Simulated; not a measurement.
TaRu:
```xyz
2
Lattice="3.1733 0.0000 0.0000 0.0000 3.1733 0.0000 0.0000 0.0000 3.1733" Properties=species:S:1:pos:R:3 pbc="T T T"
Ru     0.0000     0.0000     0.0000
Ta     1.5866     1.5866     1.5866
```

Relaxed with PBE. Special points in fractions of this cell's reciprocal vectors: Γ (0.000, 0.000, 0.000); X (0.000, 0.500, 0.000); M (0.500, 0.500, 0.000); R (0.500, 0.500, 0.500).

Q: List the band energies nearest the Fermi level at these points for PBE in a plane-wave PAW code.

A: In eV from the Fermi level; about four levels below and three above (degenerate sets whole), none deeper than 8.9 eV; points with the same levels are listed once.

```tsv
k	below	above
Γ	-5.93 -5.93 -2.40 -2.40 -2.40	0.98 0.98 4.04 4.04 4.04
X	-2.39 -1.42 -0.05 -0.05	0.79 2.28 4.38
M	-5.97 -4.10 -4.10 -0.38	0.07 0.50 0.50
R	-2.98 -2.98 -2.98 -0.30 -0.30	4.26 4.26 7.02
```

Space group Pm-3m (CsCl type). The workflow started from an entry of the Crystallography Open Database (COD), which files this formula under 2 space groups. Whether it is the stable phase at ambient conditions was not checked. Symmetry was held in the PBE relaxation; its stability against distortions is not shown here. No spin polarisation was allowed. Scalar-relativistic: spin–orbit coupling is off unless named, which matters more the heavier the elements.

Potentials: the later of the program's two PAW sets.
